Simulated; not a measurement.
Input:

Input:
```yaml
crystal:
  lattice:
    - [0.0, 2.8065689488, 2.8065689488]
    - [2.8065689488, 0.0, 2.8065689488]
    - [2.8065689488, 2.8065689488, 0.0]
  atoms:
    - { symbol: Al, position: [0.25, 0.25, 0.25] }
    - { symbol: Al, position: [0.75, 0.75, 0.75] }
    - { symbol: O, position: [0.0, 0.0, 0.0] }
kpoints:
  mp_grid: { grid: [13, 13, 13] }
hamiltonian:
  xc: pbesol
  pseudopotentials: { paw: { folder: ./paw }, kind: paw }
scf:
  occupations: { method: fermi_dirac, width: 0.1 }
phonons:
  method: dfpt
  response_accuracy: low
  eigenvectors: true
  rigid_motions: translations
```

Output (shortened):

```
Pseudopotential: Al, paw, valence charge 3
Pseudopotential: O, paw, valence charge 6
Functional definition: PBEsol
Crystal: 3 atoms, lattice volume = 44.214 Å³
Basis set: ecut = 420 eV, 869 PW (Γ), exchange–correlation on 54×54×54 points (8 copies of the dense FFT grid, shifted against one another)
Bands: 10, of which v1, the nominal top of the filled ones, is band 6 counted from 1 (5 counted from 0)
Symmetry: 48 space group operations
k-points: 196 of 2197 (irreducible under 8 space group operations, time reversal used)
SCF iter   1: F=—  HF=-1607.361537 eV  |F-HF|=—  |Δ(HF+E_count)|=         —  Δρ=5.22e-2  dr2=1.05e0  ethr=3.10e-3  ⟨swp⟩=5.1  Hψ=12785  notcnv=0
preconditioner: auto → none
SCF iter   2: F=—  HF=-1607.248300 eV  |F-HF|=—  |Δ(HF+E_count)|=   1.13e-1  Δρ=2.61e-2  dr2=2.89e-1  ethr=3.10e-3  ⟨swp⟩=1.9  Hψ=3928  notcnv=0
SCF iter   3: F=—  HF=-1607.199207 eV  |F-HF|=—  |Δ(HF+E_count)|=   4.91e-2  Δρ=1.40e-3  dr2=7.88e-4  ethr=2.41e-3  ⟨swp⟩=2.8  Hψ=3155  notcnv=0
SCF iter   4: F=—  HF=-1607.199122 eV  |F-HF|=—  |Δ(HF+E_count)|=   8.51e-5  Δρ=2.08e-4  dr2=1.02e-5  ethr=6.57e-6  ⟨swp⟩=2.1  Hψ=3018  notcnv=0
SCF iter   5: F=—  HF=-1607.199124 eV  |F-HF|=—  |Δ(HF+E_count)|=   1.38e-6  Δρ=2.61e-5  dr2=3.51e-7  ethr=8.52e-8  ⟨swp⟩=1.7  Hψ=2462  notcnv=0
SCF iter   6: F=—  HF=-1607.199124 eV  |F-HF|=—  |Δ(HF+E_count)|=   3.75e-7  Δρ=2.05e-6  dr2=2.28e-9  ethr=2.93e-9  ⟨swp⟩=1.7  Hψ=2482  notcnv=0
SCF iter   7: F=-1607.199124 eV  HF=-1607.199124 eV  |F-HF|=3.87e-12  |Δ(HF+E_count)|=  1.81e-10  Δρ=8.68e-8  dr2=4.82e-12  ethr=1.00e-12  ⟨swp⟩=4.3  Hψ=9470  notcnv=0
SCF 1 converged in 7 iterations: F = -1607.199124 eV  dr2 = 4.82e-12
DFPT response loops at Γ: preconditioner auto → Kerker (q_TF=auto, 2.195 Å⁻¹) (partly filled bands, converged f_vac=0.000) …
SCF converged after 7 iterations
Free energy (F): -1607.199124 eV
Harris-Foulkes:  -1607.199124 eV  (|F-HF|=3.87e-12)
Internal energy: -1607.116413 eV  (E = F + TS)
E sigma→0 (E₀):  -1607.157768 eV
Entropy (-TS):   -0.082712 eV (-27.571 meV/atom)
Fermi energy:    7.172523 eV
--- Per-component energies (eV) ---
  E_band       = 3.323432
  E_kinetic    = 208.332203
  E_local      = -436.308372  (includes V_loc(G=0)·N_el)
  E_nonlocal   = 73.089650
  E_hartree    = 176.544893
  E_xc         = -143.609216
  E_vxc        = -146.923679  (∫ρ·V_xc dr)
  E_paw        = -1068.451635  (= ΣΔE_a)
  E_vpaw       = -47.956823  (= ΣTr[D̂ρ^β])
  E_aug_tail   = 0.000720  (compensation charges beyond the density's cutoff)
  E_ewald      = -416.788222
  E_core_change = 0.073566  (= ΣΔE_core)
  E_smearing   = -0.082712  (= −TS)
  E_closure    =  0.000000  (closes the sum)
  Σ components = -1607.199124   (vs F -1607.199124, Δ=0.00e0)
  [band-id]    e_kinetic+e_local+e_nonlocal+2·e_hartree+e_vxc+e_vpaw+e_augmentation_tail = 3.323484   (vs E_band 3.323432, Δ=5.17e-5)
--- Band table (eV; the first three rows and the last of 196) ---
  k-point 0: bands = ["-12.0566", "0.0801", "2.4220", "2.4220", "2.4220", "8.8043", "8.8043", "8.8043", "12.0421", "13.6523"]
  k-point 1: bands = ["-12.0413", "-0.0275", "2.3992", "2.3992", "2.5338", "8.4651", "8.8620", "8.8620", "12.4256", "12.8470"]
  k-point 2: bands = ["-11.9986", "-0.2822", "2.3385", "2.3385", "2.7812", "7.8419", "8.9971", "8.9971", "12.1761", "12.1761"]
  k-point 195: bands = ["-11.6945", "-0.1727", "0.1426", "1.0634", "6.2460", "6.7160", "6.9368", "7.6138", "11.4152", "12.0040"]
--- Phonons (Γ-DFPT): 2 representative perturbations + reference, on 196 of 2197 k-points (Σ response iterations 5) ---
  ASR residual: 2.823e-5 → 0.000e0 eV/Å²; symmetrization residual: 9.300e-6 eV/Å²
  ASR residual per site (eV/Å²): 2.00e-5 2.00e-5 2.82e-5
  Γ frequencies (cm⁻¹): -389.45 -389.45 -389.45 0.00 0.00 0.00 205.53 205.53 205.53
  non-analytic LO–TO correction: not included (Born effective charges unavailable; polar crystals: no LO–TO splitting at Γ)
```

Cost: around 15 core-seconds (rough) on shared cores.

Space group Fm-3m (anti-fluorite). The start of the workflow was typed in or built on a structure type; the Crystallography Open Database files this formula in space group No. 225, but the cells were not matched. Its standing as an ambient phase is unchecked. The cell was relaxed with PBEsol under the symmetry of its start. At this level the phase is dynamically unstable (imaginary phonons). As this level gives no gap, phonon frequencies hold no LO–TO term and depend on the k-mesh and smearing (Fermi–Dirac, 0.1 eV here).

Potentials: the earlier of the program's two PAW sets. The files were generated under PBE; for other functionals the program regenerates the frozen cores, and for LDA and PBEsol the local potential too.

The program is a plane-wave DFT code.
